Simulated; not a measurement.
BeSe (zinc blende)

```cif
data_Be4Se4
_chemical_formula_sum 'Se4 Be4'
_space_group_name_H-M_alt 'F-43m'
_space_group_IT_number 216
_space_group_name_Hall 'F -4 2 3'
_cell_length_a 5.16182
_cell_length_b 5.16182
_cell_length_c 5.16182
_cell_angle_alpha 90.000
_cell_angle_beta 90.000
_cell_angle_gamma 90.000
loop_
_atom_site_label
_atom_site_type_symbol
_atom_site_symmetry_multiplicity
_atom_site_Wyckoff_symbol
_atom_site_fract_x
_atom_site_fract_y
_atom_site_fract_z
_atom_site_occupancy
Se1 Se 4 c 0.25000 0.25000 0.25000 1
Be1 Be 4 a 0.00000 0.00000 0.00000 1
```
(The calculation used a cell of 2 atoms; values per cell refer to that cell.)

Grid over V/V₀ and (c/a)/(c/a)₀, subscript 0 meaning the relaxed cell; the conventional c axis lies along z; no internal relaxation.

Computed with r2SCAN (plane waves to 500 eV, PAW, scalar-relativistic). k mesh 11×11×11 (Γ-centred), Fermi-Dirac smearing 0.05 eV. E stands for the smeared free energy. BeSe was relaxed with its symmetry unable to fall. The zero of ΔE is the relaxed starting cell.

```
ΔE (kJ/mol of atoms)  V/V₀ = 0.960  V/V₀ = 0.973  V/V₀ = 0.987  V/V₀ = 1.000  V/V₀ = 1.013  V/V₀ = 1.027  V/V₀ = 1.040
--------------------  ------------  ------------  ------------  ------------  ------------  ------------  ------------
(c/a)/(c/a)₀ = 0.960             ?          0.76          0.53          0.45          0.52          0.73          1.07
(c/a)/(c/a)₀ = 0.973             ?          0.51          0.28          0.20          0.27          0.48          0.82
(c/a)/(c/a)₀ = 0.987          0.76          0.36          0.13          0.05          0.12          0.33          0.67
(c/a)/(c/a)₀ = 1.000          0.71          0.31          0.08          0.00          0.07          0.28          0.62
(c/a)/(c/a)₀ = 1.013          0.76          0.36          0.13          0.05          0.12          0.33          0.67
(c/a)/(c/a)₀ = 1.027             ?          0.51          0.28          0.20          0.27          0.48          0.82
(c/a)/(c/a)₀ = 1.040             ?          0.77          0.53          0.46          0.53          0.74          1.08
```

**Question.** Fill in the missing entries.

**Answer.** 
- (c/a)/(c/a)₀ = 0.960, V/V₀ = 0.960: 1.15
- (c/a)/(c/a)₀ = 0.973, V/V₀ = 0.960: 0.91
- (c/a)/(c/a)₀ = 1.027, V/V₀ = 0.960: 0.91
- (c/a)/(c/a)₀ = 1.040, V/V₀ = 0.960: 1.16

(Under strain, the slope of the energy per volume gives the stress and its curvature an elastic modulus.)
